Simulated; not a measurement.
SiO$_{2}$:
Space group P3₂21 (No. 154); a = 4.9822 Å, b = 4.9822 Å, c = 5.4674 Å, α = 90.00°, β = 90.00°, γ = 120.00°

| atom | site | symmetry | x | y | z |
|---|---|---|---|---|---|
| Si | 3a | .2. | 0.5232 | 0.5232 | 0.0000 |
| O | 6c | 1 | 0.2553 | 0.4160 | 0.2043 |

Relaxed at zero pressure with DFT-HSE06 with PAW potentials.

Question: The volume is raised by 3 % and shape and atoms relax at that volume. What pressure results, and how do the axes share the change?

Answer: -0.9 GPa; a 1.1 %, b 1.1 %, c 0.8 %; the energy rises by 1 meV/atom.

Question: The gap sampled on the k-mesh is 7.70 eV before. And after?

Answer: 7.59 eV.

Question: Give the new structure.

Answer: 
Space group P3₂21 (No. 154); a = b = 5.035 Å, c = 5.514 Å, α = β = 90.00°, γ = 120.00°

```json
[
 {"atom": "Si", "site": "3a", "symmetry": ".2.", "x": "0.5160", "y": "0.5160", "z": "0.0000"},
 {"atom": "O", "site": "6c", "symmetry": "1", "x": "0.2417", "y": "0.4179", "z": "0.1930"}
]
```

The phase is kept; no other phase was compared at this pressure.

Space group P3_221. The HSE06 relaxation kept the symmetry of its start.

Potentials: the later of the program's two PAW sets.
